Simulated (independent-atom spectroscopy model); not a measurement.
Ce₂InRh₂: ion backscattering

Material: Ce₂InRh₂, density 9.25 g/cm³ (from a DFT-relaxed cell). Calculated for a thin film: kinematic factor at the mean atomic weight, Rutherford cross section in the laboratory frame with L'Ecuyer screening, area = atoms × cross section. Energy loss, isotope splitting and nuclear resonances are left out, resolution is ideal, and atoms about as light as the ion give no peak.

Conditions: 0.1 MeV ¹H ions, scattering angle 170°.

| energy (keV) | assignment | relative intensity | kinematic factor | cross section (b/sr) |
| --- | --- | --- | --- | --- |
| 96.2 | Rh | 62.3 | 0.9619 | 245 |
| 96.6 | In | 36.6 | 0.9658 | 288 |
| 97.2 | Ce | 100.0 | 0.9719 | 394 |
